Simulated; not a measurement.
Relaxed polymorphs of GaSb. Calculation: PBEsol (plane waves to 420 eV, PAW, scalar-relativistic). One row is withheld; estimate it from its structure type, its coordination and the trend of the others.

```
structure                                                                                 coordination  E − E(first row) (eV/atom)  V (Å³/atom)  gap (eV, no SOC)
--------------------------------------------------------------  --------------------------------------  --------------------------  -----------  ----------------
F-43m, cF8, zinc blende type                                    Sb 4 (tetrahedral), Ga 4 (tetrahedral)                        0.00        28.53              0.00
P-6m2, hP2, AFLOW prototype AB_hP2_187_d_a (B_h, as in WC)                                           –                        0.21        23.97              0.00
P4/mmm, tP2                                                                                          –                        0.23        22.38              0.00
P6₃mc, hP4, wurtzite type                                       Ga 4 (tetrahedral), Sb 4 (tetrahedral)                           ?            ?                 ?
Cmcm, oS8                                                                                            –                        0.12        22.79              0.00
Fm-3m, cF8, rock salt type                                        Ga 6 (octahedral), Sb 6 (octahedral)                        0.15        23.11              0.00
P4/mmm, tP2, AFLOW prototype AB_tP2_123_a_d (L1_0, as in CuAu)                                       –                        0.24        23.24              0.00
P6₂22, hP6                                                                                           –                        0.11        25.65              0.00
```

**Question.** Some entries are withheld; supply them.

**Answer.** 
- P6₃mc, hP4, wurtzite type, E − E(first row) (eV/atom): 0.01
- P6₃mc, hP4, wurtzite type, V (Å³/atom): 28.49
- P6₃mc, hP4, wurtzite type, gap (eV, no SOC): 0.01

The withheld cell: P6₃mc (No. 186), hP4, wurtzite type; a = 4.305 Å, b = 4.305 Å, c = 7.100 Å, α = 90.00°, β = 90.00°, γ = 120.00°; Ga 2b (0.333, 0.667, 0.500); Sb 2b (0.333, 0.667, 0.126). Coordination numbers (neighbours up to the widest gap in distance over summed covalent radii, below 1.35; n+m marks a second, longer set; metal–metal contacts left out).

2 runs with a doubtful electronic state, a coarser numerical grid, an end not at rest or a source that can't be used are left out. Each run could gain symmetry but not lose that of its start, so entries can be saddle points. From databases, or of a type measured for this composition: F-43m, cF8, zinc blende type; the others are generated cells (placed on structure types, drawn at random, substituted or restacked) that were not matched to a known phase here. Static energies at zero pressure. The runs use different k-meshes, so differences are rounded accordingly. No spin polarisation in the result. PBEsol underestimates gaps: real zinc-blende GaSb is a semiconductor, though its gap is closed here. Spin-orbit coupling, left out here, would split the top of the valence band and lower the gap further.
